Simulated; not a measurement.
hypothetical SiGe (CsCl type)

```
CELL_PARAMETERS angstrom
      6.39953     0.00000     0.00000
      3.19976     3.19976     0.00000
      0.00000     0.00000     3.19976
ATOMIC_POSITIONS crystal
  Ge 0.00000 0.00000 0.00000
  Ge 0.50000 0.00000 0.00000
  Si 0.00000 0.50000 0.50000
  Si 0.50000 0.50000 0.50000
```

A phonon eigenvector at M = (0.5, 0.5, 0.0) is frozen into this cell: atom i moves by Q times the vector below, so Q is the largest atomic displacement, in Å. The cell is held. (q is in reciprocal vectors of the primitive cell; the cell shown is doubled to hold the pattern.)

```csv
atom,x,y,z
Ge1,0.000,0.000,-1.000
Ge2,0.000,0.000,1.000
```

Atoms not listed stay in place.

The numbers are results of PBEsol (plane waves to 420 eV, PAW, scalar-relativistic), not measurements. k mesh 15×15×15 (Γ-centred), Fermi-Dirac smearing 0.05 eV. E stands for the smeared free energy. With partly filled bands, energies and forces of such displacements shift with the k mesh and the smearing. SiGe was placed on the CsCl prototype; in this space group it isn't among the measured cells at hand, so it is a hypothetical phase, unless it forms under other conditions. SiGe was relaxed with its symmetry unable to fall. ΔE is measured from the undisplaced structure.

### Question
Estimate the ΔE (meV/cell) for Q (Å) = -0.660, -0.550, -0.440, 0.220, 0.550.

### Answer
| Q (Å) | ΔE (meV/cell) |
|---|---|
| -0.660 | 102 |
| -0.550 | -25 |
| -0.440 | -83 |
| 0.220 | -51 |
| 0.550 | -25 |

(A displaced cell: forces are minus the slopes of the energy, force constants its curvatures, and phonons follow from these.)
